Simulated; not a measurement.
Starting cell, hypothetical Te (diamond):

```xyz
4
Lattice="0.0000 7.1853 7.1853 3.5926 3.5926 7.1853 3.5926 3.5926 0.0000" Properties=species:S:1:pos:R:3 pbc="T T T"
Te     1.7963     1.7963     1.7963
Te     1.7963     5.3890     5.3890
Te     0.0000     0.0000     0.0000
Te     0.0000     3.5926     3.5926
```

A phonon eigenvector at X = (0.5, 0.5, 0.0) is frozen into this cell: atom i moves by Q times the vector below, so Q is the largest atomic displacement, in Å. The cell is held. It is one choice among 2 degenerate patterns. (q is in reciprocal vectors of the primitive cell; the cell shown is doubled to hold the pattern.)

```tsv
atom	x	y	z
Te3	0.000	0.000	-1.000
Te4	0.000	0.000	1.000
```

Atoms not listed stay in place.

Calculation: PBE (plane waves to 420 eV, PAW, scalar-relativistic). k mesh 11×11×11 (Γ-centred), Fermi-Dirac smearing 0.05 eV. With partly filled bands, energies and forces of such displacements shift with the k mesh and the smearing. Spin-orbit coupling is left out, though Te is heavy. Te was placed on the diamond prototype; in this space group it isn't among the measured cells at hand, so it is a hypothetical phase, unless it forms under other conditions. Te was relaxed with its symmetry unable to fall.

```
Q (Å)   −dE/dQ from forces (eV/Å)
------  -------------------------
-0.100                      0.397
-0.083                      0.331
-0.067                      0.265
-0.050                      0.199
-0.033                      0.133
-0.017                      0.066
0.000                       0.000
0.017                      -0.066
0.033                      -0.133
0.050                      -0.199
0.067                      -0.265
0.083                      -0.331
0.100                      -0.397
```

**Question.** What harmonic wavenumber does the curvature at Q = 0 give?

**Answer.** 65 cm⁻¹. E″ = 3.98 eV/Å², M = Σ mᵢ|uᵢ|² = 255.2 u, ν̃ = 521.5·√(|E″|/M).

(For displaced atoms, the force is minus the slope of the energy, and its curvature is a force constant, which sets phonon frequencies.)
